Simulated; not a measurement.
**Is this BiTe3 stable against decomposition?**

All numbers below come from DFT PBE, scalar-relativistic, plane waves, PAW. Settings: cutoff 420 eV, Γ-centred meshes spaced at most about 0.3 Å⁻¹, and about 0.25 Å⁻¹ or finer for metals (2π included), Gaussian smearing. No spin polarisation.

The zero of energy is the elements' standard structures at the same level; no fitted shifts are applied.

Temperature and zero-point effects are left out. Weakly bound directions are ill-defined at this level, which has no dispersion term (Bi2Te3 R-3m). Spin–orbit coupling, which can matter for Bi and Te, is left out. In BiTe3 P6/mmm an odd number of electrons in the primitive cell allows no gap without spin; a larger cell or a magnetic state could open one. The reference form of Te is held partly by dispersion forces, which this level lacks.

The competitors are the elements and 6 reference phases of this chemical system (from databases or known types: Bi2Te, Bi2Te3, Bi4Te3, Bi8Te9, BiTe, BiTe3), relaxed at the same level; other known phases may be missing.

The candidate was reached from: random cell.

Space group P6/mmm (No. 191). a = 5.671 Å, b = 5.671 Å, c = 6.004 Å, α = 90.00°, β = 90.00°, γ = 120.00°
| atom | site | symmetry | x | y | z |
| --- | --- | --- | --- | --- | --- |
| Bi | 1a | 6/mmm | 0.0000 | 0.0000 | 0.0000 |
| Te | 2c | -6m2 | 0.3333 | 0.6667 | 0.0000 |
| Te | 1b | 6/mmm | 0.0000 | 0.0000 | 0.5000 |

Question: Into what would it decompose?

Answer: Its formation energy is 0.430 eV/atom. The lowest competing mixture at this composition is this:

```csv
phase,space group,source,share of atoms,ΔE_f (eV/atom)
Te,-,element,0.3750,0.000
Bi2Te3,R-3m (No. 166),COD,0.6250,-0.241
```

The mixture lies at -0.151 eV/atom, and the candidate lies 0.58 eV/atom above it. The candidate matches no cell in the subsets of the Crystallography Open Database and the Materials Project at hand. A phase this far over the hull is unlikely to be made. It has the anti-Li3N type.
